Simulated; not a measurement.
# How far is this Si₃B₄ from the hull?

Method: DFT PBE, scalar-relativistic, plane waves, PAW. All cells share a 420 eV cutoff and Γ-centred k meshes spaced at most about 0.3 Å⁻¹ (about 0.25 or finer for metals, 2π included). No spin polarisation.

Energies over the elements count from the elements' standard structures at the same level, with no fitted energy shifts.

All energies are static (0 K, no zero-point motion).

The competitors are the elements and 2 reference phases of this chemical system (from databases or known types: SiB3, SiB6), relaxed at the same level; other known phases may be missing.

The candidate was reached from: Zr4Al3 type (P6/mmm).

```cif
data_structure
_symmetry_space_group_name_H-M 'P6/mmm'
_symmetry_Int_Tables_number 191
_cell_length_a 5.2995
_cell_length_b 5.2995
_cell_length_c 3.0876
_cell_angle_alpha 90.000
_cell_angle_beta 90.000
_cell_angle_gamma 120.000
_cell_volume 75.10
loop_
_atom_site_label
_atom_site_type_symbol
_atom_site_symmetry_multiplicity
_atom_site_Wyckoff_symbol
_atom_site_fract_x
_atom_site_fract_y
_atom_site_fract_z
_atom_site_occupancy
Si1 Si 3 f 0.00000 0.50000 0.00000 1
B1 B 2 e 0.00000 0.00000 0.24610 1
B2 B 2 d 0.33333 0.66667 0.50000 1
```

Question: Into what would it decompose?

Answer: Its formation energy is 0.756 eV/atom. The lowest competing mixture at this composition is this:

| phase | space group | source | share of atoms | ΔE_f (eV/atom) |
| --- | --- | --- | --- | --- |
| Si | - | element | 0.2381 | -0.0007 |
| SiB3 | Imma (No. 74) | Materials Project | 0.7619 | -0.040 |

The lowest database cell of Si (-0.0007) lies slightly below the reference, hence the non-zero entry.

The mixture lies at -0.031 eV/atom, and the candidate lies 0.79 eV/atom above it. The candidate matches no cell in the subsets of the Crystallography Open Database and the Materials Project at hand. A phase this far over the hull is unlikely to be made. It holds B–B chains (shortest 1.52 Å).
